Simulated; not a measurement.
# Calculated with an electronic-structure code: LiNbP, settings compared

Input:

```yaml
crystal:
  lattice:
    - [4.289672, 0.0, 0.0]
    - [0.0, 4.289672, 0.0]
    - [0.0, 0.0, 6.21766]
  atoms:
    - { symbol: Nb, position: [0.0, 0.0, 0.0] }
    - { symbol: Nb, position: [0.5, 0.5, 0.0] }
    - { symbol: P, position: [0.0, 0.5, 0.758] }
    - { symbol: P, position: [0.5, 0.0, 0.242] }
    - { symbol: Li, position: [0.0, 0.0, 0.5] }
    - { symbol: Li, position: [0.5, 0.5, 0.5] }
  symmetry: { tolerance: 0.0003 }
kpoints:
  mp_grid: { grid: [4, 4, 3], shift: [0, 0, 0] }
magnetization:
  spin_polarized: false
scf:
  occupations: { method: cold, width: 0.0238 }
hamiltonian:
  pseudopotentials: { kind: paw }
  xc: r2scan
basis:
  ecutwfc: 500
output:
  forces: true
  stress: true
  eigenvalues: true
```

The command:

```bash
dft run input.yaml --threads 1 --pin off --max-ram 2560MiB --backend cpu --events-out ev --progress --plain --runs-dir out
```

Origin of the cell: a known structure type with other elements, at an estimated volume, so it need not be a known compound.

Output of this run (shortened):

```
Pseudopotentials: kind: paw
Pseudopotential: Nb, paw, valence charge 13, recommended cutoff 500 eV (meta_gga), Nb.paw
Pseudopotential: P, paw, valence charge 5, recommended cutoff 500 eV (meta_gga), P.paw
Pseudopotential: Li, paw, valence charge 3, recommended cutoff 500 eV (meta_gga), Li.paw
Functional definition: r2SCAN
  exchange = r2scan_x(k0 = k0, k1 = k1, a1 = a1)
  correlation = r2scan_c
Crystal: 6 atoms, lattice volume = 114.413 Å³
Basis set: ecut = 500 eV, 2895 PW (Γ), exchange–correlation on 128×128×192 points (64 copies of the dense FFT grid, shifted against one another)
Bands: 27, of which v1, the nominal top of the filled ones, is band 21 counted from 1 (20 counted from 0)
Symmetry: 16 space group operations
[… 10 lines left out …]
Initial density: superposition of atomic densities (neutral atoms: chi_scale 0, normalization atom), corrected by the library's trained network
Functional: x = r2scan, c = r2scan; τ floored in thin density (d = 2e-4 eV/Å³)
SCF iter   1: F=—  HF=-11059.170632 eV  Δρ=9.86e-3  dr2=9.39e-2  dr2_τ=4.40e-2
SCF iter   2: F=—  HF=-11059.228840 eV  S|Δr|=    0.00e0  Δρ=5.48e-3  dr2=2.64e-2  dr2_τ=1.93e-3  defer=19
SCF iter   3: F=—  HF=-11059.234961 eV  S|Δr|=    0.00e0  Δρ=1.87e-3  dr2=3.81e-3  dr2_τ=2.25e-4  defer=7
SCF iter   4: F=—  HF=-11059.236618 eV  S|Δr|=    0.00e0  Δρ=3.29e-4  dr2=1.20e-4  dr2_τ=4.98e-6  defer=7
SCF iter   5: F=—  HF=-11059.236695 eV  S|Δr|=    0.00e0  Δρ=7.12e-5  dr2=6.56e-6  dr2_τ=2.50e-7  defer=7
SCF iter   6: F=—  HF=-11059.236703 eV  S|Δr|=    0.00e0  Δρ=1.76e-5  dr2=3.93e-7  dr2_τ=1.21e-8  defer=7
SCF iter   7: F=-11059.236704 eV  HF=-11059.236704 eV  S|Δr|=    0.00e0  Δρ=3.57e-6  dr2=2.06e-8  dr2_τ=2.76e-10
SCF 1 converged in 7 iterations: F = -11059.236704 eV  dr2 = 2.06e-8
SCF converged after 7 iterations
Stability not checked: this state was not tested for a lower state beside it, because cold or Methfessel-Paxton smearing, or corrected tetrahedra, fill the levels in a way that the test cannot read (fill_not_monotonic; […]
Free energy (F): -11059.236704 eV
Harris-Foulkes:  -11059.236704 eV  (|F-HF|=1.49e-8)
Internal energy: -11059.236282 eV  (E = F + TS)
E sigma→0 (E₀):  -11059.236563 eV
Entropy (-TS):   -0.000422 eV (-0.070 meV/atom)
Fermi energy:    8.440419 eV
--- Per-component energies (eV) ---
  E_band       = -544.195487
  E_kinetic    = 963.609221
  E_local      = -3076.322469  (includes V_loc(G=0)·N_el)
  E_nonlocal   = 238.370759
  E_hartree    = 1092.470996
  E_xc         = -474.062687
  E_vxc        = -628.607680  (∫ρ·V_xc dr)
  E_paw        = -7375.394235  (= ΣΔE_a)
  E_vpaw       = -263.229470  (= ΣTr[D̂ρ^β])
  E_aug_tail   = -0.000192  (compensation charges beyond the density's cutoff)
  E_vtau       = 37.038568  (kinetic-family band-sum trace: ∫τ·v_τ [+ j·A + Jᵃ·Aᵃ] dr)
  E_ewald      = -2427.341131
  E_core_change = -0.566546  (= ΣΔE_core)
  E_smearing   = -0.000422  (= −TS)
  Σ components = -11059.236704   (vs F -11059.236704, Δ=0.00e0)
--- Forces (eV/Å), atoms counted from 1 ---
  atom   1  Nb    -0.000000     0.000000    -0.000000
  atom   2  Nb    -0.000000     0.000000     0.000000
  atom   3  P      0.000000     0.000000     0.401811
  atom   4  P      0.000000     0.000000    -0.401811
  atom   5  Li     0.000000     0.000000    -0.000000
  atom   6  Li     0.000000     0.000000     0.000000
  max |Σ_I F_I| component: 1.73e-18 eV/Å
--- Stress (GPa, compression-positive) ---
      -11.953494       0.000000       0.000000
        0.000000     -11.953494       0.000000
        0.000000       0.000000      -3.413473
  P = ⅓ Tr σ = -9.1068 GPa (-91.068 kbar)
```

The same input was run again with these changes:

1. `accuracy` default → medium; `kpoints.mp_grid.shift` [0, 0, 0] → [0.5, 0.5, 0.5]
2. `scf.mixing.preconditioner` default → kerker_dos; `hamiltonian.hubbard` default → { sites: [{ species: Nb, l: d, u_eff: 4.0 }], double_counting: amf }
3. `magnetization` { spin_polarized: false } → { spin_polarized: true, spin_orbit: true }; `hamiltonian.pseudopotentials` { kind: paw } → { kind: nc }; `scf.max_iter` default → 80; typed moments: none

| run | end | SCF iterations | P (GPa) | max force component (eV/Å) | moment (μB) | ΔE(σ→0) (meV/atom) |
| --- | --- | --- | --- | --- | --- | --- |
| base | converged | 7 | -9.11 | 0.402 | – | 0 |
| 1 | converged | 9 | -9.21 | 0.170 | – | -9.60 |
| 2 | converged | 17 | -6.76 | 0.262 | – | – |
| 3 | input refused | 0 | – | – | – | – |

Energies are compared only where functional, datasets, charge and starting cell are the same.

Caveats of the base run: no moments, though an odd count or open d shells may carry them; the k mesh is coarse if the cell is a metal.

The base run took 3.6 s on 1 thread of Intel(R) Xeon(R) 6975P-C (Granite Rapids), on a shared host, peak memory 0.71 GiB, from the program's own first density.
